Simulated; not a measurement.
**Mg2BeN2, first-principles data**

Mg₂BeN₂:
Space group I4/mmm (No. 139); a = b = 3.139 Å, c = 11.031 Å, α = β = γ = 90.00°

| atom | site | symmetry | x | y | z |
|---|---|---|---|---|---|
| Mg | 4e | 4mm | 0.0000 | 0.0000 | 0.3359 |
| Be | 2a | 4/mmm | 0.0000 | 0.0000 | 0.0000 |
| N | 4e | 4mm | 0.0000 | 0.0000 | 0.1391 |
(The calculation used a cell of 5 atoms; values per cell refer to that cell.)

Space group I4/mmm (No. 139); conventional cell a = b = 3.139 Å, c = 11.031 Å, α = β = γ = 90.00°.

Method: PBE in a plane-wave PAW code. The cell and atoms are relaxed at this level. Other levels are named where they apply.

Cell and energy:

- Volume per atom: 10.87 Å³
- Density: 2.62 g/cm³
- Formation energy from the elements (no fitted shifts): -0.74 eV/atom

Electronic structure:

- Band gap: 0.92 eV (indirect)
- Valence-band maximum: on the M–S line, 49 % of the way from M
- Conduction-band minimum: at Γ
- Smallest direct gap on the standard path: 1.53 eV
- Electron effective mass: 0.17, 0.17, 0.28 mₑ (principal values)

Mechanics:

* **Bulk modulus (Birch–Murnaghan fit)**: 115 GPa
* **Pressure derivative B′**: 4.2

The start of the workflow was typed in or built on a structure type; neither database checked (COD, Materials Project) lists it. Whether it is the stable phase at ambient conditions was not checked. The PBE relaxation kept the symmetry of its start; its stability against distortions is not shown here. The references are the lowest solids computed at this level, not always the standard phases (solids in place of the gases).

Potentials: the earlier of the program's two PAW sets.
